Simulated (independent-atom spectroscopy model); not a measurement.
**Angle-resolved photoemission from 0.58 nm ZnO on SrTiO₃**

Calculated: angle-resolved photoelectron peak ratio of a uniform film on a substrate, with effective attenuation lengths from TPP-2M inelastic mean free paths (nominal band gaps) corrected for elastic scattering by the single-scattering albedo, Dirac-Hartree-Slater cross sections, magic-angle geometry in the dipole approximation. Angles are from the surface normal. Film ZnO (5.54 g/cm³) on SrTiO₃ (5.12 g/cm³), photon energy 1486.7 eV, peaks Zn 2p3/2 (film) and Ti 2p3/2 (substrate).

Attenuation lengths: 0.883 nm for the film peak in the film, 1.69 nm for the substrate peak in the film and 1.69 nm in the substrate.

The ratio is R = R∞·[1 − exp(−d/(L_f cos θ))]/exp(−d/(L_s cos θ)), with L_f and L_s the first two lengths and R∞ = 4.729 the ratio of the bulk signals, which holds the third.

```tsv
emission angle (°)	film/substrate ratio
0	3.21
10	3.26
20	3.43
30	3.74
40	4.26
45	4.65
50	5.16
55	5.87
```
